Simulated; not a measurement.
A plane-wave DFT run (scalar-relativistic PAW potentials unless the input names others): input and command.

```yaml
crystal:
  lattice:
    - [3.3640651294, 0.0, 0.0]
    - [0.0, 3.3640651294, 0.0]
    - [0.0, 0.0, 3.3640651294]
  atoms:
    - { symbol: Sc, position: [0.0, 0.0, 0.0] }
    - { symbol: Zn, position: [0.5, 0.5, 0.5] }
basis:
  ecutwfc: 500
kpoints:
  mp_grid: { grid: [12, 12, 12] }
hamiltonian:
  xc: r2scan
scf:
  occupations: { method: gaussian, width: 0.1 }
  mixing: { algorithm: msr1, beta: 0.1, ndim: 4 }
output:
  forces: true
  eigenvalues: true
  stress: true
```

```bash
dft run input.yaml --threads 1 --pin off --max-ram 2560MiB --backend cpu --events-out ev --progress --plain --runs-dir out
```

Abridged log:
```
Pseudopotentials: kind: paw
Pseudopotential: Sc, paw, valence charge 11, recommended cutoff 500 eV (meta_gga)
Pseudopotential: Zn, paw, valence charge 12, recommended cutoff 500 eV (meta_gga)
Functional definition: r2SCAN
Crystal: 2 atoms, lattice volume = 38.071 Å³
Basis set: ecut = 500 eV, 949 PW (Γ), exchange–correlation on 100×100×100 points (64 copies of the dense FFT grid, shifted against one another)
Bands: 16, of which v1, the nominal top of the filled ones, is band 12 counted from 1 (11 counted from 0)
Symmetry: 48 space group operations
Space group: Pm-3m (ITA 221), of the structure as read, at distance tolerance 3.4e-5 Å
k-points: 84 of 1728
Initial density: superposition of atomic densities (neutral atoms: chi_scale 0, normalization atom), corrected by the library's trained network
Initial wavefunctions: pseudopotential atomic-orbital guess
Functional: x = r2scan, c = r2scan; τ floored in thin density (d = 2e-4 eV/Å³)
SCF iter   1: F=—  HF=-5467.110963 eV  |F-HF|=—  |Δ(HF+E_count)|=         —  Δρ=2.04e-2  dr2=1.69e-1  dr2_τ=3.52e-3  ethr=1.77e-3  ⟨swp⟩=5.0  Hψ=6656  notcnv=0
SCF iter   2: F=—  HF=-5467.126456 eV  |F-HF|=—  |Δ(HF+E_count)|=   1.55e-2  Δρ=1.68e-2  dr2=1.27e-1  dr2_τ=2.98e-4  ethr=7.37e-4  ⟨swp⟩=2.0  Hψ=2365  notcnv=0  defer=13
SCF iter   3: F=—  HF=-5467.091994 eV  |F-HF|=—  |Δ(HF+E_count)|=   3.45e-2  Δρ=3.56e-3  dr2=9.44e-3  dr2_τ=3.47e-4  ethr=5.53e-4  ⟨swp⟩=2.2  Hψ=2338  notcnv=0  defer=13
SCF iter   4: F=—  HF=-5467.090978 eV  |F-HF|=—  |Δ(HF+E_count)|=   1.02e-3  Δρ=1.62e-3  dr2=1.14e-3  dr2_τ=3.05e-5  ethr=4.11e-5  ⟨swp⟩=2.4  Hψ=2911  notcnv=0  defer=10
SCF iter   5: F=—  HF=-5467.091092 eV  |F-HF|=—  |Δ(HF+E_count)|=   1.14e-4  Δρ=8.10e-4  dr2=1.21e-4  dr2_τ=1.71e-5  ethr=4.94e-6  ⟨swp⟩=2.0  Hψ=1962  notcnv=0  defer=10
SCF iter   6: F=—  HF=-5467.091144 eV  |F-HF|=—  |Δ(HF+E_count)|=   5.21e-5  Δρ=2.22e-4  dr2=1.30e-5  dr2_τ=6.19e-7  ethr=5.26e-7  ⟨swp⟩=2.5  Hψ=2256  notcnv=0  defer=10
SCF iter   7: F=—  HF=-5467.091151 eV  |F-HF|=—  |Δ(HF+E_count)|=   7.41e-6  Δρ=2.12e-4  dr2=9.51e-6  dr2_τ=1.30e-7  ethr=5.66e-8  ⟨swp⟩=2.0  Hψ=1958  notcnv=0  defer=10
SCF iter   8: F=—  HF=-5467.091147 eV  |F-HF|=—  |Δ(HF+E_count)|=   4.80e-6  Δρ=4.17e-5  dr2=4.11e-7  dr2_τ=5.13e-9  ethr=4.13e-8  ⟨swp⟩=2.0  Hψ=1826  notcnv=0  defer=10
SCF iter   9: F=—  HF=-5467.091147 eV  |F-HF|=—  |Δ(HF+E_count)|=   4.59e-7  Δρ=2.34e-5  dr2=1.94e-7  dr2_τ=2.09e-9  ethr=4.35e-10  ⟨swp⟩=4.8  Hψ=4723  notcnv=0
SCF iter  10: F=-5467.091147 eV  HF=-5467.091147 eV  |F-HF|=3.86e-9  |Δ(HF+E_count)|=   1.02e-8  Δρ=4.77e-6  dr2=8.20e-9  dr2_τ=5.10e-10  ethr=4.35e-10  ⟨swp⟩=4.9  Hψ=5461  notcnv=0
SCF 1 converged in 10 iterations: F = -5467.091147 eV  dr2 = 8.20e-9
SCF converged after 10 iterations
Free energy (F): -5467.091147 eV
Harris-Foulkes:  -5467.091147 eV  (|F-HF|=3.86e-9)
Internal energy: -5467.082966 eV  (E = F + TS)
E sigma→0 (E₀):  -5467.087057 eV
Entropy (-TS):   -0.008181 eV (-4.090 meV/atom)
Fermi energy:    10.361802 eV
--- Forces (eV/Å), atoms counted from 1 ---
  atom   1  Sc     0.00000000     0.00000000     0.00000000
  atom   2  Zn     0.00000000     0.00000000     0.00000000
--- Stress (GPa, compression-positive) ---
       -2.309297       0.000000       0.000000
        0.000000      -2.309297       0.000000
        0.000000       0.000000      -2.309297
  P = ⅓ Tr σ = -2.3093 GPa (-23.093 kbar)
```

Apart from outputs and empty bands, the input differs from a reference run on usual settings in scf.mixing.algorithm: not typed → "msr1"; scf.mixing.beta: not typed → 0.1; scf.mixing.ndim: not typed → 4. The reference, at the same geometry (not necessarily relaxed), gave pressure -2.31 GPa, largest force 0.000 eV/Å, no gap on the mesh. This run converged in 10 SCF iterations (reference: 7) with an energy at zero smearing within 0.01 meV/atom of the reference's, pressure -2.31 GPa, largest force 0.000 eV/Å, no gap on the mesh.

It took 3.2 s on 1 thread of AMD EPYC 9R45 96-Core Processor (Zen 5), with other jobs on the host, peak memory 0.46 GiB.